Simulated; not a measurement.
A structure of AlN relaxed with PBEsol (plane waves to 420 eV, PAW, scalar-relativistic); single points at other levels follow on the same geometry (PAW; HSE06 at 420 eV on a 10×10×10 k-mesh; no spin-orbit coupling). Space group Fm-3m (No. 225).

```cif
data_Al4N4
_chemical_formula_sum 'Al4 N4'
_space_group_name_H-M_alt 'Fm-3m'
_space_group_IT_number 225
_space_group_name_Hall '-F 4 2 3'
_cell_length_a 4.04527
_cell_length_b 4.04527
_cell_length_c 4.04527
_cell_angle_alpha 90.000
_cell_angle_beta 90.000
_cell_angle_gamma 90.000
loop_
_atom_site_label
_atom_site_type_symbol
_atom_site_symmetry_multiplicity
_atom_site_Wyckoff_symbol
_atom_site_fract_x
_atom_site_fract_y
_atom_site_fract_z
_atom_site_occupancy
Al1 Al 4 a 0.00000 0.00000 0.00000 1
N1 N 4 b 0.50000 0.50000 0.50000 1
```
(The calculation used a cell of 2 atoms; values per cell refer to that cell.)

| level | gap (eV) | kind | conduction minimum |
|---|---|---|---|
| PBEsol | 4.55 | indirect | X |
| HSE06 | ? | – | ? |

**Question.** Complete the blanks.

**Answer.** 
- HSE06, gap (eV): 6.02
- HSE06, conduction minimum: X

HSE06 gaps come from a coarse mesh plus a few chosen points, so they may be too large. No spin polarisation in the result.

The run could not lose the symmetry of its start; a randomly shaken copy of 4 atoms returns to this structure.

The relaxed structure has the type that AlN is known to take under pressure; here it was relaxed at zero pressure, from a generated start.
